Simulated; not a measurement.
Input:

Input:
```yaml
crystal:
  lattice:
    - [8.6688227541, 0.0, 0.0]
    - [-4.3344113771, 7.507420726, 0.0]
    - [0.0, 0.0, 5.863657737]
  atoms:
    - { symbol: Zr, position: [0.3333333333, 0.6666666667, 0.5] }
    - { symbol: Zr, position: [0.6666666667, 0.3333333333, 0.5] }
    - { symbol: Zr, position: [0.6666666667, 0.3333333333, 0.0] }
    - { symbol: Zr, position: [0.3333333333, 0.6666666667, 0.0] }
    - { symbol: Zr, position: [0.7357503388, 0.0, 0.25] }
    - { symbol: Zr, position: [0.2642496612, 0.0, 0.75] }
    - { symbol: Zr, position: [0.7357503388, 0.7357503388, 0.75] }
    - { symbol: Zr, position: [0.2642496612, 0.2642496612, 0.25] }
    - { symbol: Zr, position: [0.0, 0.7357503388, 0.25] }
    - { symbol: Zr, position: [0.0, 0.2642496612, 0.75] }
    - { symbol: Ge, position: [0.0, 0.0, 0.5] }
    - { symbol: Ge, position: [0.0, 0.0, 0.0] }
    - { symbol: Sb, position: [0.3942550811, 0.0, 0.25] }
    - { symbol: Sb, position: [0.605744919, 0.0, 0.75] }
    - { symbol: Sb, position: [0.3942550811, 0.3942550811, 0.75] }
    - { symbol: Sb, position: [0.605744919, 0.605744919, 0.25] }
    - { symbol: Sb, position: [0.0, 0.3942550811, 0.25] }
    - { symbol: Sb, position: [0.0, 0.605744919, 0.75] }
kpoints:
  mp_grid: { grid: [6, 6, 7] }
hamiltonian:
  xc: r2scan
  pseudopotentials: { kind: paw }
scf:
  occupations: { method: gaussian, width: 0.05 }
relax:
  f_tol: 0.01
  max_steps: 60
  cell: { stress_tol: 0.008 }
output: { eigenvalues: true }
```

Output (shortened):

```
Pseudopotential: Zr, paw, valence charge 12
Pseudopotential: Ge, paw, valence charge 14
Pseudopotential: Sb, paw, valence charge 15
Functional definition: r2SCAN
Crystal: 18 atoms, lattice volume = 381.610 Å³
Basis set: ecut = 500 eV, 9645 PW (Γ), exchange–correlation on 256×256×180 points (64 copies of the dense FFT grid, shifted against one another)
Bands: 143, of which v1, the nominal top of the filled ones, is band 119 counted from 1 (118 counted from 0)
Symmetry: 24 space group operations
Space group: P63/mcm (ITA 193), of the structure as read, at distance tolerance 7.3e-5 Å
k-points: 28 of 252
SCF 1 converged in 8 iterations: F = -89566.990196 eV  dr2 = 8.96e-8
relax step   1: F+E_penalty+E_count = -89566.99019576 eV  Δ(F+E_penalty+E_count) = +0.000e0 eV  max|allowed force component| = 1.804e-2 eV/Å  Δτ_max = 0.0000 Å  P = -0.036 GPa  Ω = 381.610 Å³  (8 SCF iters, dr2 threshold 1.00e-7 eV, accepted)
Crystal: 18 atoms, lattice volume = 381.380 Å³
SCF 2 converged in 7 iterations: F = -89566.989940 eV  dr2 = 9.58e-9
relax step   2: F+E_penalty+E_count = -89566.98993972 eV  Δ(F+E_penalty+E_count) = +2.560e-4 eV  max|allowed force component| = 4.055e-2 eV/Å  Δτ_max = 0.0056 Å  P = +0.064 GPa  Ω = 381.380 Å³  energy of the carried Pulay correction = +8.767e-5 eV  (7 SCF …
Crystal: 18 atoms, lattice volume = 381.532 Å³
SCF 3 converged in 10 iterations: F = -89566.990362 eV  dr2 = 1.43e-12
relax step   3: F+E_penalty+E_count = -89566.99036187 eV  Δ(F+E_penalty+E_count) = -1.661e-4 eV  max|allowed force component| = 4.571e-4 eV/Å  Δτ_max = 0.0019 Å  P = -0.001 GPa  Ω = 381.532 Å³  energy of the carried Pulay correction = +2.956e-5 eV  (10 SCF iters, accepted)
Crystal: 18 atoms, lattice volume = 381.532 Å³
SCF 4 converged in 4 iterations: F = -89566.990343 eV  dr2 = 6.10e-13
relax step   4: F+E_penalty+E_count = -89566.99034258 eV  Δ(F+E_penalty+E_count) = +1.930e-5 eV  max|allowed force component| = 4.569e-4 eV/Å  Δτ_max = 0.0000 Å  P = -0.001 GPa  Ω = 381.532 Å³  stress off target by 1.32e-3 GPa  SCF on the basis re-selected at …
SCF converged after 4 iterations
Stability not checked: this state was not tested for a lower state beside it, because too few of the mixer's solves of this state at the end of the SCF gave a …
Free energy (F): -89566.990343 eV
Harris-Foulkes:  -89566.990343 eV  (|F-HF|=1.46e-11)
Internal energy: -89566.981124 eV  (E = F + TS)
E sigma→0 (E₀):  -89566.985733 eV
Entropy (-TS):   -0.009218 eV (-0.512 meV/atom)
Fermi energy:    15.310019 eV
--- Per-component energies (eV) ---
  E_band       = -1740.128849
  E_kinetic    = 4808.311537
  E_local      = -18327.304508  (includes V_loc(G=0)·N_el)
  E_nonlocal   = 3828.001285
  E_hartree    = 7593.800176
  E_xc         = -2472.305491
  E_vxc        = -2881.278392  (∫ρ·V_xc dr)
  E_paw        = -61405.562097  (= ΣΔE_a)
  E_vpaw       = -4529.033124  (= ΣTr[D̂ρ^β])
  E_aug_tail   = 0.000129  (compensation charges beyond the density's cutoff)
  E_vtau       = 173.573885  (kinetic-family band-sum trace: ∫τ·v_τ [+ j·A + Jᵃ·Aᵃ] dr)
  E_ewald      = -23591.139428
  E_core_change = -0.782726  (= ΣΔE_core)
  E_smearing   = -0.009218  (= −TS)
  E_closure    = 0.000000  (closes the sum)
  Σ components = -89566.990343   (vs F -89566.990343, Δ=0.00e0)
--- Forces (eV/Å), atoms counted from 1 ---
  atom   1  Zr     0.00000000     0.00000000     0.00000000
  atom   2  Zr     0.00000000     0.00000000     0.00000000
  atom   3  Zr     0.00000000     0.00000000     0.00000000
  atom   4  Zr     0.00000000     0.00000000     0.00000000
  atom   5  Zr    -0.00045695     0.00000000     0.00000000
  atom   6  Zr     0.00045695     0.00000000     0.00000000
  atom   7  Zr    -0.00022847    -0.00039573     0.00000000
  atom   8  Zr     0.00022847     0.00039573     0.00000000
  atom   9  Zr     0.00022847    -0.00039573     0.00000000
  atom  10  Zr    -0.00022847     0.00039573     0.00000000
  atom  11  Ge     0.00000000     0.00000000     0.00000000
  atom  12  Ge     0.00000000     0.00000000     0.00000000
  atom  13  Sb     0.00004600     0.00000000     0.00000000
  atom  14  Sb    -0.00004600     0.00000000     0.00000000
  atom  15  Sb     0.00002300     0.00003984     0.00000000
  atom  16  Sb    -0.00002300    -0.00003984     0.00000000
  atom  17  Sb    -0.00002300     0.00003984     0.00000000
  atom  18  Sb     0.00002300    -0.00003984     0.00000000
  max |Σ_I F_I| component: 4.61e-18 eV/Å
--- Stress (GPa, compression-positive) ---
       -0.001322       0.000000       0.000000
        0.000000      -0.001322       0.000000
        0.000000       0.000000       0.000372
  P = ⅓ Tr σ = -0.0008 GPa (-0.008 kbar)
--- Band table (eV; the first three rows and the last of 28) ---
  k-point 0: bands = ["-35.8075", "-35.7988", "-35.7988", "-35.7909", "-35.7909", "-35.7894", "-35.5237", "-35.5228", "-35.3829", "-35.3829", "-14.8493", "-14.8493", "-14.8315", "-14.8280", "-14.8267", "-14.8267", "-14.8265", "-14.8265", "-14.8200", …
  k-point 1: bands = ["-35.8066", "-35.7984", "-35.7984", "-35.7913", "-35.7913", "-35.7903", "-35.5168", "-35.5161", "-35.3900", "-35.3900", "-14.8496", "-14.8496", "-14.8337", "-14.8310", "-14.8310", "-14.8235", "-14.8234", "-14.8234", "-14.8234", …
  k-point 2: bands = ["-35.8040", "-35.7973", "-35.7973", "-35.7928", "-35.7924", "-35.7924", "-35.4976", "-35.4969", "-35.4098", "-35.4097", "-14.8496", "-14.8496", "-14.8387", "-14.8387", "-14.8360", "-14.8301", "-14.8220", "-14.8220", "-14.8164", …
  k-point 27: bands = ["-35.7996", "-35.7961", "-35.7961", "-35.7959", "-35.7942", "-35.7942", "-35.4693", "-35.4693", "-35.4381", "-35.4381", "-14.8459", "-14.8444", "-14.8444", "-14.8419", "-14.8417", "-14.8417", "-14.8244", "-14.8216", "-14.8096", …
--- Relaxed structure (3 steps of the walk, 2 accepted, 1 SCFs on fresh bases) ---
  F+E_penalty+E_count = -89566.99034258 eV   max|allowed force component| = 4.569e-4 eV/Å   (the final SCF, on the basis selected at the relaxed cell)
  cell:  # Å, volume = 381.5322 Å³
    - [8.667154950128431, 2.886176225536427e-11, 0.0]
    - [-4.333577475089211, 7.50597636533284, 0.0]
    - [0.0, 0.0, 5.8647226814014894]
  atoms:
    - { symbol: Zr, position: [0.33333333333333326, 0.6666666666666667, 0.49999999999999994] }
    - { symbol: Zr, position: [0.6666666666666667, 0.3333333333333333, 0.49999999999999994] }
    - { symbol: Zr, position: [0.6666666666666667, 0.3333333333333333, 0.0] }
    - { symbol: Zr, position: [0.33333333333333326, 0.6666666666666667, 0.0] }
    - { symbol: Zr, position: [0.7358526481196572, 0.0, 0.24999999999999997] }
    - { symbol: Zr, position: [0.2641473518803429, 0.0, 0.75] }
    - { symbol: Zr, position: [0.7358526481196571, 0.7358526481196569, 0.75] }
    - { symbol: Zr, position: [0.26414735188034283, 0.2641473518803428, 0.24999999999999997] }
    - { symbol: Zr, position: [0.0, 0.7358526481196571, 0.24999999999999997] }
    - { symbol: Zr, position: [0.0, 0.26414735188034283, 0.75] }
    - { symbol: Ge, position: [0.0, 0.0, 0.49999999999999994] }
    - { symbol: Ge, position: [0.0, 0.0, 0.0] }
    - { symbol: Sb, position: [0.39447336782002784, 0.0, 0.24999999999999997] }
    - { symbol: Sb, position: [0.6055266321799723, 0.0, 0.75] }
    - { symbol: Sb, position: [0.3944733678200278, 0.3944733678200278, 0.75] }
    - { symbol: Sb, position: [0.6055266321799722, 0.6055266321799722, 0.24999999999999997] }
    - { symbol: Sb, position: [0.0, 0.3944733678200278, 0.24999999999999997] }
    - { symbol: Sb, position: [0.0, 0.6055266321799722, 0.75] }
```

Cost: about 9 core-minutes (a rough figure) on shared cores.

Space group P6_3/mcm. The first step of the workflow began from a Materials Project structure, measured or hypothetical; the Crystallography Open Database copy checked does not list it. Its standing as an ambient phase is unchecked. The r²SCAN relaxation kept the symmetry of its start; whether a distortion lowers the energy is not shown. The run is not spin-polarised. Spin–orbit coupling is left out wherever it is not named.

Potentials: the later of the program's two PAW sets.

The program is a plane-wave DFT code.
